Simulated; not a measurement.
InSb:
```
CELL_PARAMETERS angstrom
     -2.11103     2.17655     3.02869
      2.11103    -2.17655     3.02869
      2.11103     2.17655    -3.02869
ATOMIC_POSITIONS crystal
  In 0.00000 0.00000 0.00000
  Sb 0.50000 0.50000 0.00000
```

Relaxed with r²SCAN+D4. Special points in fractions of this cell's reciprocal vectors: Γ (0.000, 0.000, 0.000); X (0.500, 0.500, -0.500); F2 (0.371, 0.629, -0.371); Σ0 (-0.371, 0.371, 0.371); Y0 (0.379, -0.379, 0.379); U0 (0.621, 0.379, -0.379); R (0.000, 0.500, 0.000); W (0.250, 0.250, 0.250); S (0.500, 0.000, 0.000); T (0.000, 0.000, 0.500).

Q: List the band energies nearest the Fermi level at these points for the unnamed program at the r²SCAN+D4 level (PAW).

A: In eV from the Fermi level; about four levels below and three above (degenerate sets whole), none deeper than 8.9 eV; points with the same levels are listed once.

```json
[
 {"k": "Γ", "below": "-0.30 -0.13", "above": "0.07 0.19 6.42"},
 {"k": "X", "below": "-4.79 -3.28 -2.55 -2.15", "above": "3.55 9.01 9.10"},
 {"k": "F2", "below": "-5.37 -4.23 -1.83 -0.38", "above": "5.74 6.24 7.41"},
 {"k": "Y0", "below": "-5.43 -4.32 -1.55 -0.31", "above": "5.16 6.58 7.70"},
 {"k": "R", "below": "-6.75", "above": "0.20 0.29 2.46"},
 {"k": "W", "below": "-8.70 -5.16 -3.84 -3.79", "above": "2.20 3.72 6.73"},
 {"k": "S", "below": "-6.86", "above": "0.34 0.43 2.61"},
 {"k": "T", "below": "-4.79 -3.26 -2.35 -2.35", "above": "3.54 8.97 9.07"}
]
```

Space group Immm (nearly rock salt). The start of the workflow was typed in or built on a structure type; the Crystallography Open Database copy checked does not list it. It is not the phase usual at ambient conditions (space group No. 216). The cell lies within 0.15 Å of space group Fm-3m (rock salt), so the lower symmetry may be a remainder of the relaxation. The cell keeps a stress of up to 0.2 GPa. Symmetry was held in the r²SCAN+D4 relaxation; whether a distortion lowers the energy is not shown. Scalar-relativistic: spin–orbit coupling is off unless named, which matters more the heavier the elements.

Potentials: the earlier of the program's two PAW sets. The files were generated under PBE; for other functionals the program regenerates the frozen cores, and for LDA and PBEsol the local potential too.
